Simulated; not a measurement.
According to the unnamed program at the PBEsol level (PAW), NbP in the tetragonal phase (I4_1md; Nb on 4a, P on 4a) relaxes to a = 3.320 Å, c = 11.288 Å. P has 6 nearest neighbours from 2.52 Å (trigonal prismatic). Its formation energy from the elements is -1107 meV/atom, with no fitted shifts.

Electronic character: no gap, with almost no states at the Fermi level (zero-gap or semimetallic). Gap from PBEsol with spin–orbit coupling: none (metallic).

An equation-of-state fit gives a bulk modulus of 200 GPa. The highest mode at Γ lies at 390 cm⁻¹.

Symmetry was held in the PBEsol relaxation; of distortions, only those at the zone centre were tested. No spin polarisation was allowed. A small band overlap can be real or an error of a semilocal functional. As this level gives no gap, phonon frequencies hold no LO–TO term and depend on the k-mesh and smearing (Fermi–Dirac, 0.1 eV here). The references are the lowest solids computed at this level, not always the standard phases. Scalar-relativistic: spin–orbit coupling is off unless named, which matters more the heavier the elements.

Potentials: the earlier of the program's two PAW sets. The files were generated under PBE; for other functionals the program regenerates the frozen cores, and for LDA and PBEsol the local potential too.
